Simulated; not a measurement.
Rb$_{2}$PtF$_{6}$:
```
CELL_PARAMETERS angstrom
      5.78600     0.00000     0.00000
     -2.89300     5.01082     0.00000
      0.00000     0.00000     4.58379
ATOMIC_POSITIONS crystal
  Rb 0.33333 0.66667 0.71254
  Rb 0.66667 0.33333 0.28746
  Pt 0.00000 0.00000 0.00000
  F  0.83755 0.16245 0.77382
  F  0.16245 0.83755 0.22618
  F  0.83755 0.67511 0.77382
  F  0.16245 0.32489 0.22618
  F  0.32489 0.16245 0.77382
  F  0.67511 0.83755 0.22618
```

This is the LDA-relaxed structure.

All from DFT-LDA with PAW potentials, unless another level is named. Estimate the static dielectric constant ε0 (ions relaxed, cell fixed).

5.53 (xx = yy), 5.30 (zz).

Next, the Born charges (a third of the trace)?

Rb +1.35, Pt +2.69, F -0.90 e.

Predict the electronic dielectric constant ε∞ (DFPT).

2.66 (xx = yy), 2.53 (zz).

Space group P-3m1. The workflow started from a Materials Project entry (that database holds measured and hypothetical structures alike); the Crystallography Open Database copy checked does not list it. Whether it is the stable phase at ambient conditions was not checked. The LDA relaxation kept the symmetry of its start; phonons on a q-mesh show no instability. No spin polarisation was allowed. Scalar-relativistic: spin–orbit coupling is off unless named, which matters more the heavier the elements.

Potentials: the later of the program's two PAW sets.
